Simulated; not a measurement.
A run. Input:

Input:
```yaml
crystal:
  lattice:
    - [1.7042349677, 0.9839405174, 2.782974122]
    - [-1.7042349677, 0.9839405174, 2.782974122]
    - [0.0, -1.9678810347, 2.782974122]
  atoms:
    - { symbol: Y, position: [0.7500651245, 0.7500651245, 0.7500651245] }
    - { symbol: N, position: [0.2499348755, 0.2499348755, 0.2499348755] }
kpoints:
  mp_grid: { grid: [10, 10, 10] }
basis: { xc_grid: 2 }
hamiltonian:
  xc: lda
  pseudopotentials: { kind: paw }
scf:
  occupations: { method: gaussian, width: 0.01 }
relax:
  f_tol: 0.002
  max_steps: 60
  cell: { stress_tol: 0.015 }
output: { eigenvalues: true }
```

Output (shortened):

```
Pseudopotential: Y, paw, valence charge 11
Pseudopotential: N, paw, valence charge 5
Functional definition: SPW92
Crystal: 2 atoms, lattice volume = 28.000 Å³
Basis set: ecut = 420 eV, 537 PW (Γ), exchange–correlation on 48×48×48 points (8 copies of the dense FFT grid, shifted against one another)
Bands: 12, of which v1, the nominal top of the filled ones, is band 8 counted from 1 (7 counted from 0)
Symmetry: 6 space group operations
Space group: R3m (ITA 160), of the structure as read, at distance tolerance 3.0e-5 Å
k-points: 116 of 1000 (time reversal used)
SCF iter   1: F=—  HF=-4123.253180 eV  |F-HF|=—  |Δ(HF+E_count)|=         —  Δρ=1.28e-2  dr2=5.41e-2  ethr=1.77e-3  ⟨swp⟩=6.0  Hψ=7457  notcnv=0
preconditioner: auto → none
SCF iter   2: F=—  HF=-4123.242653 eV  |F-HF|=—  |Δ(HF+E_count)|=   1.05e-2  Δρ=3.51e-3  dr2=3.15e-3  ethr=3.38e-4  ⟨swp⟩=1.8  Hψ=2450  notcnv=0
SCF iter   3: F=—  HF=-4123.242080 eV  |F-HF|=—  |Δ(HF+E_count)|=   5.74e-4  Δρ=8.94e-4  dr2=7.17e-5  ethr=1.97e-5  ⟨swp⟩=2.0  Hψ=2140  notcnv=0  defer=1
SCF iter   4: F=—  HF=-4123.242075 eV  |F-HF|=—  |Δ(HF+E_count)|=   4.74e-6  Δρ=2.24e-4  dr2=1.34e-5  ethr=4.48e-7  ⟨swp⟩=2.0  Hψ=1839  notcnv=0  defer=1
SCF iter   5: F=—  HF=-4123.242073 eV  |F-HF|=—  |Δ(HF+E_count)|=   1.94e-6  Δρ=2.21e-5  dr2=1.19e-7  ethr=8.37e-8  ⟨swp⟩=2.1  Hψ=1608  notcnv=0  defer=1
SCF iter   6: F=-4123.242073 eV  HF=-4123.242073 eV  |F-HF|=3.18e-9  |Δ(HF+E_count)|=   1.40e-8  Δρ=3.71e-6  dr2=4.19e-9  ethr=6.25e-10  ⟨swp⟩=4.0  Hψ=4179  notcnv=0
SCF 1 converged in 6 iterations: F = -4123.242073 eV  dr2 = 4.19e-9
relax step   1: F+E_penalty+E_count = -4123.24207285 eV  Δ(F+E_penalty+E_count) = +0.000e0 eV  max|allowed force component| = 1.073e-3 eV/Å  Δτ_max = 0.0000 Å  P = -0.015 GPa  Ω = 28.000 Å³  (6 SCF iters, dr2 threshold 1.00e-7 eV, accepted)
Crystal: 2 atoms, lattice volume = 27.995 Å³
iter 1 solved again at ethr=1.38e-9 eV; its pass at ethr=3.10e-3 eV (dr2=2.21e-7 eV) is discarded
SCF iter   1: F=—  HF=-4123.242084 eV  |F-HF|=—  |Δ(HF+E_count)|=         —  Δρ=2.59e-5  dr2=2.14e-7  ethr=1.38e-9  ⟨swp⟩=2.5  Hψ=9480  notcnv=0
preconditioner: auto → none
SCF iter   2: F=—  HF=-4123.242084 eV  |F-HF|=—  |Δ(HF+E_count)|=   4.44e-8  Δρ=6.00e-6  dr2=1.06e-8  ethr=1.34e-9  ⟨swp⟩=2.1  Hψ=1689  notcnv=0
iter 3 did not close the SCF: its close was put off for the readings that it lacked (scf_convergence_deferred on its scf_iter line)
SCF iter   3: F=-4123.242084 eV  HF=-4123.242084 eV  |F-HF|=1.25e-10  |Δ(HF+E_count)|=   2.50e-9  Δρ=1.27e-6  dr2=3.31e-10  ethr=6.63e-11  ⟨swp⟩=2.0  Hψ=1647  notcnv=0
iter 4 did not close the SCF: its close was put off for the readings that it lacked (scf_convergence_deferred on its scf_iter line)
SCF iter   4: F=-4123.242084 eV  HF=-4123.242084 eV  |F-HF|=3.64e-12  |Δ(HF+E_count)|=  4.27e-11  Δρ=3.13e-7  dr2=1.35e-11  ethr=2.07e-12  ⟨swp⟩=2.1  Hψ=1994  notcnv=0
iter 5 did not close the SCF: its close was put off for the readings that it lacked (scf_convergence_deferred on its scf_iter line)
SCF iter   5: F=-4123.242084 eV  HF=-4123.242084 eV  |F-HF|=1.82e-12  |Δ(HF+E_count)|=  1.82e-12  Δρ=4.39e-8  dr2=3.32e-13  ethr=1.00e-12  ⟨swp⟩=1.0  Hψ=1392  notcnv=0
iter 6 did not close the SCF: its close was put off for the readings that it lacked (scf_convergence_deferred on its scf_iter line)
SCF iter   6: F=-4123.242084 eV  HF=-4123.242084 eV  |F-HF|=9.09e-13  |Δ(HF+E_count)|=  9.09e-13  Δρ=9.76e-9  dr2=1.01e-14  ethr=1.00e-12  ⟨swp⟩=1.0  Hψ=1392  notcnv=0
SCF iter   7: F=-4123.242084 eV  HF=-4123.242084 eV  |F-HF|=2.73e-12  |Δ(HF+E_count)|=  9.09e-13  Δρ=2.95e-9  dr2=1.80e-15  ethr=1.00e-12  ⟨swp⟩=1.0  Hψ=3248  notcnv=0
SCF 2 converged in 7 iterations: F = -4123.242084 eV  dr2 = 1.80e-15
relax step   2: F+E_penalty+E_count = -4123.24208445 eV  Δ(F+E_penalty+E_count) = -1.160e-5 eV  max|allowed force component| = 9.405e-4 eV/Å  Δτ_max = 0.0001 Å  P = +0.015 GPa  Ω = 27.995 Å³  energy of the carried Pulay correction = +1.148e-5 eV  (7 SCF …
Crystal: 2 atoms, lattice volume = 27.997 Å³
iter 1 solved again at ethr=1.25e-10 eV; its pass at ethr=3.10e-3 eV (dr2=2.01e-8 eV) is discarded
SCF iter   1: F=—  HF=-4123.242081 eV  |F-HF|=—  |Δ(HF+E_count)|=         —  Δρ=7.87e-6  dr2=1.87e-8  ethr=1.25e-10  ⟨swp⟩=2.0  Hψ=9551  notcnv=0
preconditioner: auto → none
SCF iter   2: F=—  HF=-4123.242081 eV  |F-HF|=—  |Δ(HF+E_count)|=   3.72e-9  Δρ=1.90e-6  dr2=9.65e-10  ethr=1.17e-10  ⟨swp⟩=2.1  Hψ=1693  notcnv=0
iter 3 did not close the SCF: its close was put off for the readings that it lacked (scf_convergence_deferred on its scf_iter line)
SCF iter   3: F=-4123.242081 eV  HF=-4123.242081 eV  |F-HF|=7.28e-12  |Δ(HF+E_count)|=  1.96e-10  Δρ=4.44e-7  dr2=3.63e-11  ethr=6.03e-12  ⟨swp⟩=2.0  Hψ=1644  notcnv=0
iter 4 did not close the SCF: its close was put off for the readings that it lacked (scf_convergence_deferred on its scf_iter line)
SCF iter   4: F=-4123.242081 eV  HF=-4123.242081 eV  |F-HF|=2.73e-12  |Δ(HF+E_count)|=  4.55e-12  Δρ=1.11e-7  dr2=2.11e-12  ethr=1.00e-12  ⟨swp⟩=1.1  Hψ=1418  notcnv=0
iter 5 did not close the SCF: its close was put off for the readings that it lacked (scf_convergence_deferred on its scf_iter line)
SCF iter   5: F=-4123.242081 eV  HF=-4123.242081 eV  |F-HF|=2.73e-12  |Δ(HF+E_count)|=  4.55e-12  Δρ=2.20e-8  dr2=1.03e-13  ethr=1.00e-12  ⟨swp⟩=1.0  Hψ=1392  notcnv=0
iter 6 did not close the SCF: its close was put off for the readings that it lacked (scf_convergence_deferred on its scf_iter line)
SCF iter   6: F=-4123.242081 eV  HF=-4123.242081 eV  |F-HF|=9.09e-13  |Δ(HF+E_count)|=    0.00e0  Δρ=8.46e-9  dr2=1.88e-14  ethr=1.00e-12  ⟨swp⟩=1.0  Hψ=1392  notcnv=0
SCF iter   7: F=-4123.242081 eV  HF=-4123.242081 eV  |F-HF|=9.09e-13  |Δ(HF+E_count)|=  9.09e-13  Δρ=2.58e-9  dr2=1.24e-15  ethr=1.00e-12  ⟨swp⟩=1.4  Hψ=3292  notcnv=0
SCF 3 converged in 7 iterations: F = -4123.242081 eV  dr2 = 1.24e-15
relax step   3: F+E_penalty+E_count = -4123.24208063 eV  Δ(F+E_penalty+E_count) = +3.827e-6 eV  max|allowed force component| = 9.086e-4 eV/Å  Δτ_max = 0.0000 Å  P = +0.005 GPa  Ω = 27.997 Å³  energy of the carried Pulay correction = +7.525e-6 eV  (7 SCF …
Crystal: 2 atoms, lattice volume = 27.997 Å³
iter 1 solved again at ethr=7.54e-8 eV; its pass at ethr=3.10e-3 eV (dr2=1.21e-5 eV) is discarded
SCF iter   1: F=—  HF=-4123.242052 eV  |F-HF|=—  |Δ(HF+E_count)|=         —  Δρ=2.98e-6  dr2=6.85e-10  ethr=7.54e-8  ⟨swp⟩=3.1  Hψ=11610  notcnv=0
preconditioner: auto → none
SCF iter   2: F=—  HF=-4123.242051 eV  |F-HF|=—  |Δ(HF+E_count)|=   5.72e-7  Δρ=1.31e-6  dr2=9.76e-11  ethr=4.28e-12  ⟨swp⟩=2.6  Hψ=2562  notcnv=0
SCF iter   3: F=—  HF=-4123.242051 eV  |F-HF|=—  |Δ(HF+E_count)|=  4.91e-11  Δρ=5.86e-7  dr2=1.31e-11  ethr=1.00e-12  ⟨swp⟩=1.0  Hψ=1392  notcnv=0
iter 4 did not close the SCF: its close was put off for the readings that it lacked (scf_convergence_deferred on its scf_iter line)
SCF iter   4: F=-4123.242051 eV  HF=-4123.242051 eV  |F-HF|=9.09e-13  |Δ(HF+E_count)|=  1.46e-11  Δρ=3.28e-8  dr2=3.42e-13  ethr=1.00e-12  ⟨swp⟩=1.0  Hψ=1392  notcnv=0
iter 5 did not close the SCF: its close was put off for the readings that it lacked (scf_convergence_deferred on its scf_iter line)
SCF iter   5: F=-4123.242051 eV  HF=-4123.242051 eV  |F-HF|=9.09e-13  |Δ(HF+E_count)|=  1.82e-12  Δρ=1.01e-8  dr2=3.10e-14  ethr=1.00e-12  ⟨swp⟩=1.0  Hψ=1392  notcnv=0
iter 6 did not close the SCF: its close was put off for the readings that it lacked (scf_convergence_deferred on its scf_iter line)
SCF iter   6: F=-4123.242051 eV  HF=-4123.242051 eV  |F-HF|=9.09e-13  |Δ(HF+E_count)|=  1.82e-12  Δρ=1.65e-9  dr2=7.73e-16  ethr=1.00e-12  ⟨swp⟩=1.0  Hψ=1392  notcnv=0
iter 7 did not close the SCF: its close was put off for the readings that it lacked (scf_convergence_deferred on its scf_iter line)
SCF iter   7: F=-4123.242051 eV  HF=-4123.242051 eV  |F-HF|=0.00e0  |Δ(HF+E_count)|=  2.73e-12  Δρ=2.80e-10  dr2=1.93e-17  ethr=1.00e-12  ⟨swp⟩=1.0  Hψ=1392  notcnv=0
SCF iter   8: F=-4123.242051 eV  HF=-4123.242051 eV  |F-HF|=1.82e-12  |Δ(HF+E_count)|=  9.09e-13  Δρ=3.73e-11  dr2=3.19e-19  ethr=1.00e-12  ⟨swp⟩=1.0  Hψ=3250  notcnv=0
SCF 4 converged in 8 iterations: F = -4123.242051 eV  dr2 = 3.19e-19
relax step   4: F+E_penalty+E_count = -4123.24205096 eV  Δ(F+E_penalty+E_count) = +2.966e-5 eV  max|allowed force component| = 9.084e-4 eV/Å  Δτ_max = 0.0000 Å  P = +0.004 GPa  Ω = 27.997 Å³  stress off target by 7.62e-3 GPa  SCF on the basis re-selected at …
basis re-selected at this cell: Δ(F+E_penalty+E_count) = +2.966e-5 eV, ΔP = -0.001 GPa vs the last step
the relaxation is at rest under the 6 symmetry operations that the run kept from its start: a minimum is not shown …
SCF converged after 8 iterations
Stability not checked: this state was not tested for a lower state beside it, because too few of the mixer's solves of this state at the end of the SCF gave a …
Free energy (F): -4123.242051 eV
Harris-Foulkes:  -4123.242051 eV  (|F-HF|=1.82e-12)
Internal energy: -4123.242039 eV  (E = F + TS)
E sigma→0 (E₀):  -4123.242045 eV
Entropy (-TS):   -0.000012 eV (-0.006 meV/atom)
Fermi energy:    12.248918 eV
--- Per-component energies (eV) ---
  E_band       = -43.213228
  E_kinetic    = 438.967762
  E_local      = -587.970531  (includes V_loc(G=0)·N_el)
  E_nonlocal   = 100.332817
  E_hartree    = 179.833221
  E_xc         = -233.766240
  E_vxc        = -277.912649  (∫ρ·V_xc dr)
  E_paw        = -2842.127975  (= ΣΔE_a)
  E_vpaw       = -76.297164  (= ΣTr[D̂ρ^β])
  E_aug_tail   = 0.000095  (compensation charges beyond the density's cutoff)
  E_ewald      = -1178.920818
  E_core_change = 0.409630  (= ΣΔE_core)
  E_smearing   = -0.000012  (= −TS)
  E_closure    = 0.000000  (closes the sum)
  Σ components = -4123.242051   (vs F -4123.242051, Δ=0.00e0)
  [band-id]    e_kinetic+e_local+e_nonlocal+2·e_hartree+e_vxc+e_vpaw+e_augmentation_tail = -43.213229   (vs E_band -43.213228, Δ=-5.86e-9)
--- Forces (eV/Å), atoms counted from 1 ---
  atom   1  Y      0.00000000     0.00000000    -0.00090838
  atom   2  N      0.00000000     0.00000000     0.00090838
  max |Σ_I F_I| component: 5.57e-11 eV/Å
--- Stress (GPa, compression-positive) ---
        0.002916       0.000000       0.000000
        0.000000       0.002916       0.000000
        0.000000       0.000000       0.007616
  P = ⅓ Tr σ = 0.0045 GPa (0.045 kbar)
--- Band table (eV; the first three rows and the last of 116) ---
  k-point 0: bands = ["-28.2118", "-7.8662", "-7.8662", "-7.8661", "-0.5504", "12.2388", "12.2388", "12.2389", "15.3636", "15.3636", "15.3639", "16.7830"]
  k-point 1: bands = ["-28.1979", "-8.0168", "-7.8755", "-7.8755", "-0.3498", "11.6023", "11.8743", "11.8744", "15.4544", "15.6242", "15.6245", "17.3482"]
  k-point 2: bands = ["-28.1610", "-8.3826", "-7.8999", "-7.8999", "0.1562", "10.3602", "11.1419", "11.1420", "15.7045", "16.3158", "16.3161", "18.5498"]
  k-point 115: bands = ["-28.0628", "-9.2045", "-7.9625", "-7.9625", "1.4528", "7.9980", "9.8528", "9.8528", "18.1068", "18.8273", "18.8273", "19.1810"]
--- Relaxed structure (3 steps of the walk, 3 accepted, 1 SCFs on fresh bases) ---
  F+E_penalty+E_count = -4123.24205096 eV   max|allowed force component| = 9.084e-4 eV/Å   (the final SCF, on the basis selected at the relaxed cell)
  cell:  # Å, volume = 27.9971 Å³
    - [1.7041789931211566, 0.9839082004424713, 2.7828608384360853]
    - [-1.7041789931211566, 0.9839082004424713, 2.7828608384360853]
    - [0.0, -1.967816400834945, 2.7828608384537628]
  atoms:
    - { symbol: Y, position: [0.7500552681560121, 0.7500552681560121, 0.750055268156012] }
    - { symbol: N, position: [0.2499447318439882, 0.2499447318439882, 0.2499447318439881] }
```

Cost: very roughly 17 core-seconds on shared cores.

Space group Fm-3m (rock salt). Symmetry was held in the LDA relaxation. No spin polarisation was allowed. Point labels and valley counts follow the cell and symmetry of the run, lower than the named group. Spin–orbit coupling is left out wherever it is not named.

Potentials: the later of the program's two PAW sets.

The program is a plane-wave DFT code.
